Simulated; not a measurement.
In plane-wave PAW PBE, CdTe in the wurtzite structure (P6_3mc) relaxes to a = 4.675 Å, c = 7.665 Å. Cd has 4 nearest neighbours from 2.87 Å (tetrahedral); Te has 4 nearest neighbours from 2.87 Å (tetrahedral). Against the elements it lies at -0.46 eV/atom, with no fitted shifts.

The Kohn–Sham gap is 0.62 eV (direct). The valence maximum lies at Γ and the conduction minimum at Γ. The electron mass is 0.054, 0.058, 0.058 mₑ (principal values).

The bulk modulus is 349 kbar.

The workflow started from a Materials Project entry (that database holds measured and hypothetical structures alike); the Crystallography Open Database copy checked does not list it. It is not the phase usual at ambient conditions (space group No. 216). The cell was relaxed with PBE under the symmetry of its start; whether a distortion lowers the energy is not shown. The references are the lowest solids computed at this level, not always the standard phases. Scalar-relativistic: spin–orbit coupling is off unless named, which matters more the heavier the elements.

Potentials: the later of the program's two PAW sets.
